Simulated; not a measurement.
The relaxed structure here is a generated cell of ZnCu: the first start was made by a random draw of sites in a space group, and the end was not matched to a known phase here, so it may be hypothetical. Known forms of ZnCu include space group No. 221.

One stationary structure of ZnCu. Space group Fm-3m (No. 225), rock salt type. Method: PBE (plane waves to 420 eV, PAW, scalar-relativistic).

```cif
data_Cu4Zn4
_chemical_formula_sum 'Cu4 Zn4'
_space_group_name_H-M_alt 'Fm-3m'
_space_group_IT_number 225
_space_group_name_Hall '-F 4 2 3'
_cell_length_a 4.97243
_cell_length_b 4.97243
_cell_length_c 4.97243
_cell_angle_alpha 90.000
_cell_angle_beta 90.000
_cell_angle_gamma 90.000
loop_
_atom_site_label
_atom_site_type_symbol
_atom_site_symmetry_multiplicity
_atom_site_Wyckoff_symbol
_atom_site_fract_x
_atom_site_fract_y
_atom_site_fract_z
_atom_site_occupancy
Cu1 Cu 4 a 0.00000 0.00000 0.00000 1
Zn1 Zn 4 b 0.50000 0.50000 0.50000 1
```
(The calculation used a cell of 2 atoms; values per cell refer to that cell.)

| Item | Result |
|---|---|
| Volume per atom | 15.37 Å³ |
| Band gap | no gap (metallic) |
| Shortest distances | Cu–Zn 2.49 Å; Cu–Cu 3.52 Å; Zn–Zn 3.52 Å |
| k-mesh | 16×16×16 |

No spin polarisation in the result.

The run could not lose the symmetry of its start, so the end can be a saddle point.

All atoms sit on sites fixed by symmetry, so only the cell could relax.
